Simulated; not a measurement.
**SnF2 and its competing phases**

The calculation used DFT PBE, scalar-relativistic, plane waves, PAW. Settings: cutoff 420 eV, Γ-centred meshes spaced at most about 0.3 Å⁻¹ (2π included), Gaussian smearing. No spin polarisation.

Energies over the elements count from the elements' standard structures at the same level (F₂ as a molecule), with no fitted energy shifts. The references include grey tin.

Temperature and zero-point effects are left out.

The competitors are the elements and 4 reference phases of this chemical system (from databases or known types: Sn3F8, SnF2, SnF3, SnF4), relaxed at the same level; other known phases may be missing.

The candidate was reached from: ordered vacancies on the cation sites of rock salt.

```yaml
crystal:
  lattice:
    - [3.63871, 0.00000, 0.00000]
    - [0.00000, 3.63871, 0.00000]
    - [0.00000, 0.00000, 4.51212]
  atoms:
    - { symbol: Sn, position: [0.00000, 0.00000, 0.00000] }
    - { symbol: F, position: [0.00000, 0.00000, 0.50000] }
    - { symbol: F, position: [0.50000, 0.50000, 0.00000] }
```

Question: Is it stable, and against what?

Answer: Not the lowest form: another structure of the same formula lies lower. Its formation energy is -2.057 eV/atom. The lowest competing phase at this composition is this:

```tsv
phase	space group	source	share of atoms	ΔE_f (eV/atom)
SnF2	P2_12_12_1 (No. 19)	Materials Project	1.0000	-2.265
```

The candidate lies 0.21 eV/atom above this phase. The candidate matches no cell in the subsets of the Crystallography Open Database and the Materials Project at hand. A phase this far over the hull is unlikely to be made.
